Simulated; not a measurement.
Sr₂SeO, ordered on the rocksalt lattice (R-3m) with 4 atoms a cell, relaxed with r2SCAN, was run in a PAW code under altered settings. All numbers are computed, without spin polarisation but where a row says otherwise.

```xyz
4
Lattice="2.0061 1.1582 6.6924 -2.0061 1.1582 6.6924 0.0000 -2.3165 6.6924" Properties=species:S:1:pos:R:3 pbc="T T T"
O     2.0061    1.1582    6.6924
Se    0.0000    0.0000   10.0387
Sr    0.0000    0.0000    5.2886
Sr    0.0000    0.0000   14.7888
```

The base run's other keys:
```yaml
kpoints:
  mp_grid: { grid: [4, 4, 4] }
hamiltonian:
  xc: hse06
scf:
  occupations: { method: fixed }
  n_extra_bands: 5
```

It takes 13 iterations with 1817 plane waves at 420 eV and 13 k points, and leaves a mean stress of -0.11 GPa. The gap over this mesh is 2.906 eV. It ran on 4 threads of Arm Neoverse V2, with other jobs on the host.

Outcomes, with energy and stress as changes against the base:

| setting | outcome | ΔF (meV/atom) | Δ mean stress (GPa) | gap on the mesh (eV) | iterations | wall time |
| --- | --- | --- | --- | --- | --- | --- |
| PBE hybrid, exx coeff 0.3, omega 0.3 1/Å | converged | – | -0.1 | 2.854 | 13 | 15 s |
| PBE hybrid, exx coeff 0.75, omega 0.3 1/Å | converged | – | -1.9 | 4.273 | 25 | 19 s |
| PBE hybrid, exx coeff -0.2, omega 0.5 1/Å | refused | – | – | – | – | 0.01 s |
| hamiltonian.dispersion: d4 | converged | -192 | -1.4 | 2.906 | 13 | 15 s |

A dash marks a value that wasn't obtained or can't be compared. Stress is positive in compression. The base took 16 s.

- PBE hybrid, exx coeff 0.3, omega 0.3 1/Å. That is 30 % exact exchange, screened with ω = 0.3 1/Å, against HSE06's 25 % screened at 0.208 1/Å. The mean stress moves by -0.1 GPa and the gap on the mesh by -0.052 eV (to 2.854). Totals of different functionals aren't comparable.
- PBE hybrid, exx coeff 0.75, omega 0.3 1/Å. That is 75 % exact exchange, screened with ω = 0.3 1/Å, against HSE06's 25 % screened at 0.208 1/Å. The mean stress moves by -1.9 GPa and the gap on the mesh by +1.367 eV (to 4.273). Totals of different functionals aren't comparable.
- PBE hybrid, exx coeff -0.2, omega 0.5 1/Å. It is rejected at once. Error: invalid value for `hamiltonian.xc.exx.coeff`: must be finite and in (0, 1]; got -0.2
- hamiltonian.dispersion: d4. The free energy moves by -192 meV an atom, the mean stress by -1.4 GPa and the gap on the mesh by 0.000 eV (to 2.906). A pairwise correction adds to energy, forces and stress and leaves the bands alone.

The runs are scalar-relativistic, without spin-orbit coupling.

The program warns that its thresholds are loose for a hybrid's stress.
